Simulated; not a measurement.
ThGe3 in the TiAl3-type structure

Level of theory: DFT, PBE, scalar-relativistic, no spin polarisation; plane waves to 420 eV with PAW datasets, 12×12×12 k-mesh, Gaussian smearing of 0.05 eV. The datasets are the program's generated set soft_2.

```
Th Ge
1.0
    -2.12261    2.12261    4.87392
     2.12261   -2.12261    4.87392
     2.12261    2.12261   -4.87392
Th Ge
1 3
Direct
  0.00000 0.00000 0.00000
  0.50000 0.50000 0.00000
  0.75000 0.25000 0.50000
  0.25000 0.75000 0.50000
```

The cell came from substitution into a structure type; whether the compound takes it is for experiment to say.

Cell and atoms are those of this level's equilibrium.

Path: Γ–X–P–N–Γ–M–S | S0–Γ | X–R | G–M, with Γ = (0.000, 0.000, 0.000), X = (0.000, 0.000, 0.500), P = (0.250, 0.250, 0.250), N = (0.000, 0.500, 0.000), M = (0.500, 0.500, -0.500), S = (0.297, 0.703, -0.297), S0 = (-0.297, 0.297, 0.297), R = (-0.095, 0.095, 0.500), G = (0.500, 0.500, -0.095) in reciprocal vectors of the calculation's cell.

Task: Is it a metal or an insulator, and if it has a gap, where are the band edges on this path?

Result: A metal: bands cross the Fermi level.

Bands as a text map, energy in eV from the Fermi level (dashes), each leg drawn with the same width:
```
  2.86 |*****            *       *****                 *****          ****   
  2.57 |***  ****************************************************************
  2.29 |******************* *******************  ****************************
  2.00 |  ***            * ********     *    ********* **            *   *   
  1.71 |  * *             **   ***    *  *  * * * ** * *                  *  
  1.43 |    *******        *           *  *****  *  * *     ********* *   ***
  1.14 |    * ***  **    *    **        *  **  ***** *      *******  *   * **
  0.86 |   *     **  ** *   *            ****** ****               *****  ***
  0.57 |   *       *** ***   **            *    *   *                 ****  *
  0.29 |  **   ******     **             *****   *** *      ***        *   **
  0.00 |-------------****---*****------**-*--****-**--*--------********-***--
 -0.29 |**    *          *   **  * ****      **     ** *  **           ****  
 -0.57 |    *             * * **  **     *    *         **               *   
 -0.86 | *                 **   * *          ***    **  **               **  
 -1.14 |  *  *             * * * *      *   *  ** **                   *** * 
 -1.43 |   *                * * *      * ***    **    * *              **   *
 -1.71 |  * **           **    *  *              *     * *            *   *  
 -2.00 | **  ************  *         ** *         ***  *    ********** *   * 
 -2.29 |*****  *****   ******  ******  ***********   ** ***************    **
 -2.57 |*  ***       ****    **   ******      *  *****  ****                 
 -2.86 |           **     *           *               *                   *  
 -3.14 |*         *      *       *  **            ***  *  **         *       
 -3.43 | *    *  *              * **                 ** **               *   
 -3.71 |       **        **                                 *********        
 -4.00 |  *                *   *                               ***   *  *    
 -4.29 |   *******      *   ***                             ***       **     
 -4.57 |          **   *                                                     
 -4.86 |            ***                                                      
        Γ      X      P      N      Γ      M      SS       ΓX      RG       M
```

It ran for 74 s on 2 threads of Arm Neoverse V1, with other jobs on the host, peak memory 1.2 GiB.

Scalar-relativistic only: spin–orbit splittings of the heavy atoms' levels are missing.
